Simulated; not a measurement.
The relaxed structure here is a generated cell of Au: the first start was made by placing the elements on the sites of a structure type, and the end was not matched to a known phase here, so it may be hypothetical. Known forms of Au include space group No. 225.

A relaxed structure of Au. Space group Fddd (No. 70), AFLOW prototype A_oF8_70_a. Calculation: r2SCAN (plane waves to 500 eV, PAW, scalar-relativistic).

```cif
data_Au8
_chemical_formula_sum 'Au8'
_space_group_name_H-M_alt 'Fddd :1'
_space_group_IT_number 70
_space_group_name_Hall 'F 2 2 -1d'
_cell_length_a 2.84939
_cell_length_b 4.98558
_cell_length_c 10.02599
_cell_angle_alpha 90.000
_cell_angle_beta 90.000
_cell_angle_gamma 90.000
loop_
_atom_site_label
_atom_site_type_symbol
_atom_site_symmetry_multiplicity
_atom_site_Wyckoff_symbol
_atom_site_fract_x
_atom_site_fract_y
_atom_site_fract_z
_atom_site_occupancy
Au1 Au 8 a 0.00000 0.00000 0.00000 1
```
(The calculation used a cell of 2 atoms; values per cell refer to that cell.)

```json
{
  "volume_per_atom": "17.80 Å³",
  "band_gap": "zero (metallic)",
  "Density of states at the Fermi level": "about 0.26 states/eV/atom (0.05 eV Fermi–Dirac broadening, 19×19×19 k-mesh)",
  "shortest_distances": "Au–Au 2.85 Å",
  "k-mesh": "19×19×19"
}
```

No spin polarisation in the result.

The run could not lose the symmetry of its start, so the end can be a saddle point.

All atoms sit on sites fixed by symmetry, so only the cell could relax.
